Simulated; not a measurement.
RbCl (rock salt, Fm-3m), a = 6.615 Å, b = 6.615 Å, c = 6.615 Å, α = 90.00°, β = 90.00°, γ = 90.00°; the cell used has 2 atoms.

Relaxed with r²SCAN.

Q: Give the optical modes at the zone centre with their infrared and Raman activity from DFPT, r²SCAN in a plane-wave PAW code.

A: Transverse frequencies, without the LO–TO term; a row sums one degenerate level.

| ω (cm⁻¹) | degeneracy | IR ((D/Å)²/amu) | Raman (Å⁴/amu) | activity | symmetry |
|---|---|---|---|---|---|
| 117 | 3 | 3.63 | 0 | IR | T1u |

Q: How high does the top mode go among those that the LO–TO term moves?

A: 172 cm⁻¹ for q along x.

Symmetry was held in the r²SCAN relaxation; phonons on a q-mesh show no instability.

Potentials: the later of the program's two PAW sets.
